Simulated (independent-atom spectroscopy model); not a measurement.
# X-ray reflectivity of Al₂O₃ / Ta / SrTiO₃

Model calculation of the specular X-ray reflectivity by Parratt recursion with Névot-Croce roughness and Henke factors; no beam divergence or background; θ is the grazing angle of incidence, not 2θ. Photon energy 8047.8 eV; layers from the top.

| layer | density (g/cm³) | thickness (nm) | roughness of its top (nm) |
| --- | --- | --- | --- |
| Al₂O₃ | 3.59 | 4.58 | 0.11 |
| Ta | 15.18 | 3.08 | 0.95 |
| SrTiO₃ | 5.12 | substrate | 0.42 |

(θ (°), log₁₀ R): (0.100, -0.01), (0.150, -0.01), (0.200, -0.02), (0.250, -0.03), (0.300, -0.06), (0.350, -0.23), (0.400, -0.42), (0.450, -0.64), (0.500, -0.89), (0.550, -1.16), (0.600, -1.42), (0.650, -1.63), (0.700, -1.75), (0.750, -1.82), (0.800, -1.86), (0.850, -1.92), (0.900, -2.00), (0.950, -2.12), (1.000, -2.28), (1.050, -2.49), (1.100, -2.76), (1.150, -3.12), (1.200, -3.65), (1.250, -4.44), (1.300, -4.29), (1.350, -3.83), (1.400, -3.62), (1.450, -3.54), (1.500, -3.56), (1.550, -3.66), (1.600, -3.84), (1.650, -4.14), (1.700, -4.63), (1.750, -5.75), (1.800, -5.29), (1.850, -4.61), (1.900, -4.31), (1.950, -4.17), (2.000, -4.11), (2.050, -4.13)

The reflectivity stays below one half from 0.4° on. Away from its ends the grid shows 2 minima deeper than 0.02 in log₁₀ R, and log₁₀ R is -4.1 at 2.05°.
